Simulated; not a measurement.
## Is this Mg2CdTe3 structure stable?

The cell was found from a structure generator's guess, not taken from experiment.

Method: DFT PBE, scalar-relativistic, plane waves, PAW. The final run on the 12-atom cell used 420 eV, a Γ-centred 6×6×2 mesh, 0.02 eV smearing and no spin polarisation.

```
Mg Cd Te
1.0
     4.63346    0.00000    0.00000
    -2.31673    4.01269    0.00000
     0.00000    0.00000   22.64659
Mg Cd Te
4 2 6
Direct
  0.33333 0.66667 0.66424
  0.33333 0.66667 0.99947
  0.66667 0.33333 0.16424
  0.66667 0.33333 0.49947
  0.33333 0.66667 0.33322
  0.66667 0.33333 0.83322
  0.33333 0.66667 0.12422
  0.33333 0.66667 0.45976
  0.33333 0.66667 0.78909
  0.66667 0.33333 0.28909
  0.66667 0.33333 0.62422
  0.66667 0.33333 0.95976
```

The zero of energy is the elements' standard structures at the same level; no fitted shifts are applied.

Task: These tests were run: energy against the elements; phonons on a 2×2×1 q mesh. What do they show?

Result:

```tsv
test	result
energy against the elements	−0.740 eV/atom
phonons on a 2×2×1 q mesh	no imaginary mode on the mesh
```

It fails none of these tests. Other phases of the system weren't compared here, so this isn't yet thermodynamic stability.

These runs have no spin–orbit coupling, which can matter for Te. The reference form of Te is held partly by dispersion forces, which this level lacks. The run for the phonons used a 6×6×2 k mesh.

Wall time of the runs, where recorded: PBE single point (12 atoms), 4.4 s; PBE cell relaxation (12 atoms), 22 s; PBE phonon run, 29 min. They ran on 4 threads of Intel Xeon Platinum 8488C (Sapphire Rapids). The times give a sense of scale, and aren't a controlled comparison. The hosts were shared with other jobs. The program was a development build.
